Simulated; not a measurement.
NbAs (NbAs type, space group I4_1md)

```cif
data_As2Nb2
_chemical_formula_sum 'Nb2 As2'
_space_group_name_H-M_alt 'P 1'
_space_group_IT_number 1
_cell_length_a 6.37017
_cell_length_b 6.37017
_cell_length_c 6.37017
_cell_angle_alpha 148.502
_cell_angle_beta 148.502
_cell_angle_gamma 45.145
loop_
_space_group_symop_operation_xyz
  'x, y, z'
loop_
_atom_site_label
_atom_site_type_symbol
_atom_site_fract_x
_atom_site_fract_y
_atom_site_fract_z
_atom_site_occupancy
Nb1 Nb 0.99911 0.99911 0.00000 1
Nb2 Nb 0.74911 0.24911 0.50000 1
As1 As 0.41689 0.41689 0.00000 1
As2 As 0.16689 0.66689 0.50000 1
```

The volume is varied about the relaxed value V₀ at fixed cell shape. The atoms relax within the cell's symmetry.

Computed with r2SCAN (plane waves to 500 eV, PAW, scalar-relativistic). k mesh 19×19×19 (Γ-centred), Fermi-Dirac smearing 0.05 eV. The energy includes the smearing's −TS. With the shape held, the modulus is that of even scaling; a crystal free to change shape is softer. At this level the bands of NbAs touch or barely overlap. NbAs is run without spin polarisation. NbAs was relaxed with its symmetry unable to fall. Relaxed NbAs has the space group of a phase filed in the COD or a table of measured cells, and wasn't matched to it further. ΔE is measured from the relaxed starting cell. The last digit holds for this mesh only.

```csv
V (Å³/atom),ΔE (meV/atom)
14.771,330.3
15.334,198.0
15.897,104.6
16.460,43.7
17.022,10.3
17.585,0.0
18.148,9.2
18.711,34.7
19.273,74.1
19.836,125.0
20.399,185.6
```

**Question.** What is the fitted pressure derivative B₀′?

**Answer.** 4.3.

**Question.** What bulk modulus at fixed cell shape B₀ follows from a third-order Birch-Murnaghan fit?

**Answer.** 172 GPa. Check by three points about V = 17.585 Å³/atom, step 1.125: d²E/dV² ≈ (44 − 2·0 + 35) meV / 1.125² = 0.0624 eV/Å⁶, and V·d²E/dV² × 160.2 = 176 GPa.

(A scan under strain: stresses follow from slopes of the energy per volume, elastic moduli from its curvatures.)
